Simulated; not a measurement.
Consider the following.

Ta$_{2}$GaC:
```
CELL_PARAMETERS angstrom
      3.12372     0.00000     0.00000
     -1.56186     2.70522     0.00000
      0.00000     0.00000    13.62998
ATOMIC_POSITIONS crystal
  Ta 0.33333 0.66667 0.59042
  Ta 0.66667 0.33333 0.40958
  Ta 0.66667 0.33333 0.09042
  Ta 0.33333 0.66667 0.90958
  Ga 0.33333 0.66667 0.25000
  Ga 0.66667 0.33333 0.75000
  C  0.00000 0.00000 0.00000
  C  0.00000 0.00000 0.50000
```

This is the PBE-relaxed structure.

**Question.** All from PBE in a plane-wave PAW code, unless another level is named. Predict the electronic character.

**Answer.** metallic (no gap).

**Question.** And the formation energy from the elements (no fitted shifts)?

**Answer.** -0.52 eV/atom.

**Question.** What about the density of states at the Fermi level?

**Answer.** 0.41 states/eV per atom (mean over ±0.08 eV).

Space group P6_3/mmc. The workflow started from a Materials Project entry (that database holds measured and hypothetical structures alike); the Crystallography Open Database copy checked does not list it. Whether it is the stable phase at ambient conditions was not checked. The cell was relaxed with PBE under the symmetry of its start; its stability against distortions is not shown here. No spin polarisation was allowed. The references are the lowest solids computed at this level, not always the standard phases. Scalar-relativistic: spin–orbit coupling is off unless named, which matters more the heavier the elements.

Potentials: the earlier of the program's two PAW sets.
